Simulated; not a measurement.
The relaxed structure here is a generated cell of Ge(SbTe2)2: the first start was made by placing the elements on the sites of a structure type, and the end was not matched to a known phase here, so it may be hypothetical.

The end point of a relaxation of Ge(SbTe₂)₂. Space group I-4 (No. 82). All values below come from PBEsol (plane waves to 420 eV, PAW, scalar-relativistic).

```cif
data_GeSb2Te4
_chemical_formula_sum 'Sb2 Ge1 Te4'
_space_group_name_H-M_alt 'P 1'
_space_group_IT_number 1
_cell_length_a 6.46693
_cell_length_b 6.46693
_cell_length_c 6.46693
_cell_angle_alpha 111.708
_cell_angle_beta 111.708
_cell_angle_gamma 105.084
loop_
_space_group_symop_operation_xyz
  'x, y, z'
loop_
_atom_site_label
_atom_site_type_symbol
_atom_site_fract_x
_atom_site_fract_y
_atom_site_fract_z
_atom_site_occupancy
Sb1 Sb 0.50000 0.50000 0.00000 1
Sb2 Sb 0.25000 0.75000 0.50000 1
Ge1 Ge 0.00000 0.00000 0.00000 1
Te1 Te 0.43214 0.97249 0.06884 1
Te2 Te 0.90365 0.36330 0.93116 1
Te3 Te 0.02751 0.09635 0.45965 1
Te4 Te 0.63670 0.56786 0.54035 1
```

| Item | Value |
|---|---|
| Volume per atom | 29.61 Å³ |
| Band gap | zero (metallic) |
| Density of states at the Fermi level | about 0.59 states/eV/atom (0.05 eV Fermi–Dirac broadening, 9×9×9 k-mesh) |
| Shortest distances | Ge–Te 2.73 Å; Sb–Te 3.00 Å; Te–Te 3.40 Å |
| k-mesh | 9×9×9 |

Band energies at high-symmetry points (eV from the Fermi level; labels of this space group; no spin-orbit coupling), from −5 eV up to 4.4 eV:

```csv
point,energies
Γ,-4.72 -4.72 -3.11 -2.00 -1.97 -1.97 -1.41 -1.18 1.36 1.64 1.81 2.63 2.82 2.82 2.96 2.96 4.20 4.20
X,-4.99 -4.67 -4.06 -3.54 -3.30 -3.23 -2.60 -2.37 -2.10 -1.47 -0.78 -0.31 0.31 0.55 0.99 2.11 2.15 2.64 2.98 3.74 4.37
P,-4.51 -4.40 -3.84 -3.71 -3.56 -3.36 -3.31 -3.31 -2.52 -0.83 -0.24 0.17 0.18 1.24 1.46 1.59 1.79 2.57 2.89 2.94 3.36
N,-4.87 -4.48 -3.29 -2.96 -2.82 -2.52 -2.43 -1.75 -1.37 -1.20 -0.23 0.18 0.34 0.68 1.78 2.10 2.73 3.09 3.70 3.92
M,-3.99 -3.99 -3.46 -3.23 -3.23 -2.85 -2.83 -1.58 -1.23 -1.23 -0.73 -0.43 0.16 0.46 0.46 1.46 1.62 1.62 2.65 2.69 2.69
S,-4.07 -3.94 -3.68 -3.39 -2.99 -2.75 -2.66 -1.63 -1.34 -1.23 -0.78 -0.40 -0.05 0.52 0.64 1.38 1.63 1.73 2.64 2.66 2.69
S0,-4.07 -3.94 -3.68 -3.39 -2.99 -2.75 -2.66 -1.63 -1.34 -1.23 -0.78 -0.40 -0.05 0.52 0.64 1.38 1.63 1.73 2.64 2.66 2.69
R,-4.06 -4.00 -3.85 -3.23 -3.12 -2.66 -2.49 -1.70 -1.40 -1.23 -0.86 -0.40 -0.10 0.51 0.76 1.30 1.67 1.80 2.58 2.63 2.75
```

No spin polarisation in the result.

The run could not lose the symmetry of its start: the end is stationary, and may be a saddle point rather than a minimum.
